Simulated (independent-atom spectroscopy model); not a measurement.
**Angle-resolved photoemission from 1.4 nm WS₂ on GaAs**

Model calculation of the angle-resolved photoelectron peak ratio of a uniform film on a substrate, with effective attenuation lengths from TPP-2M inelastic mean free paths (nominal band gaps) corrected for elastic scattering by the single-scattering albedo, Dirac-Hartree-Slater cross sections, magic-angle geometry in the dipole approximation. Angles are from the surface normal. Film WS₂ (6.98 g/cm³) on GaAs (5.32 g/cm³), photon energy 1253.6 eV, peaks W 4d5/2 (film) and As 3p3/2 (substrate).

Attenuation lengths: 1.56 nm for the film peak in the film, 1.69 nm for the substrate peak in the film and 1.98 nm in the substrate.

The ratio is R = R∞·[1 − exp(−d/(L_f cos θ))]/exp(−d/(L_s cos θ)), with L_f and L_s the first two lengths and R∞ = 2.011 the ratio of the bulk signals, which holds the third.

```tsv
emission angle (°)	film/substrate ratio
0	2.72
10	2.78
20	2.98
30	3.37
40	4.09
45	4.66
50	5.48
55	6.73
```
